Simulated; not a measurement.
Relaxed CoPtO$_{2}$ (delafossite type, space group R-3m):

```
CoPtO2
1.0
    1.40432     0.81078     5.90614
   -1.40432     0.81078     5.90614
    0.00000    -1.62156     5.90614
Pt Co O
1 1 2
Direct
  0.00000   0.00000   0.00000
  0.50000   0.50000   0.50000
  0.11223   0.11223   0.11223
  0.88777   0.88777   0.88777
```

Scan: atom 1 (Pt, nearest neighbour O at 1.989 Å; its periodic images, 2.8 Å or more away, move with it) is displaced along Cartesian z, direction (0.000, 0.000, 1.000) in Cartesian axes, by s. The other atoms stay.

Calculation: PBEsol (plane waves to 420 eV, PAW, scalar-relativistic). k mesh 14×14×14 (Γ-centred), Fermi-Dirac smearing 0.05 eV. E stands for the smeared free energy. Left out: 4 of 11 points, with atoms too close for the PAW data. With partly filled bands, energies and forces of such displacements shift with the k mesh and the smearing. On this mesh the relaxed cell isn't quite at rest: it carries a pressure of 0.2 GPa (compression positive) at the zero of the scan. CoPtO2 is run without spin polarisation and with no Hubbard U. CoPtO2 was placed on the delafossite prototype; in this space group it isn't among the measured cells at hand, so whether it has been observed is unchecked. CoPtO2 was relaxed with its symmetry unable to fall. Spin-orbit coupling is left out, though Pt is heavy. The PAW data are the program's earlier set. The zero of ΔE is the undisplaced structure. The last digit holds for this mesh only.

```json
[
 {"s (Å)": "-0.360", "ΔE (meV/cell)": "2305.9"},
 {"s (Å)": "-0.240", "ΔE (meV/cell)": "871.3"},
 {"s (Å)": "-0.120", "ΔE (meV/cell)": "196.4"},
 {"s (Å)": "0.000", "ΔE (meV/cell)": "0.0"},
 {"s (Å)": "0.120", "ΔE (meV/cell)": "196.4"},
 {"s (Å)": "0.240", "ΔE (meV/cell)": "871.3"},
 {"s (Å)": "0.360", "ΔE (meV/cell)": "2305.9"}
]
```

Q: What force constant k = d²E/ds² at s = 0 does the table give?

A: 26 eV/Å². It is the second difference of the nearest points, corrected with the next pair.

Q: With k = 26.22 eV/Å² from the forces, is the well harmonic out to s = 0.360 Å?

A: ½ks² = 1699 meV/cell against the computed 2306 meV/cell, so the well is stiffer than harmonic there.

(For displaced atoms, the force is minus the slope of the energy, and its curvature is a force constant, which sets phonon frequencies.)
